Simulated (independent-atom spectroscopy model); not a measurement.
Calculated: angle-resolved photoelectron peak ratio of a uniform film on a substrate, with effective attenuation lengths from TPP-2M inelastic mean free paths (nominal band gaps) corrected for elastic scattering by the single-scattering albedo, Dirac-Hartree-Slater cross sections, magic-angle geometry in the dipole approximation. Angles are from the surface normal. Film HfO₂ (9.13 g/cm³) on GaAs (5.32 g/cm³), photon energy 9251.7 eV, peaks Hf 3p3/2 (film) and As 2s (substrate).

Attenuation lengths: 7.54 nm for the film peak in the film, 8.09 nm for the substrate peak in the film and 11.0 nm in the substrate.

Task: The model is R = R∞·[1 − exp(−d/(L_f cos θ))]/exp(−d/(L_s cos θ)), with L_f and L_s the lengths of the film and substrate peaks in the film, and R∞ = 2.467 the ratio of the two bulk signals. How thick is the film?

```
emission angle (°)  film/substrate ratio
                 0                 0.421
                10                 0.428
                20                 0.450
                30                 0.491
                40                 0.562
                45                 0.613
                50                 0.681
                55                 0.774
```

Result: d = 1.2 nm. At normal emission 1 − exp(−d/L_f) = 0.147 and exp(−d/L_s) = 0.862, which gives R ≈ 0.421.
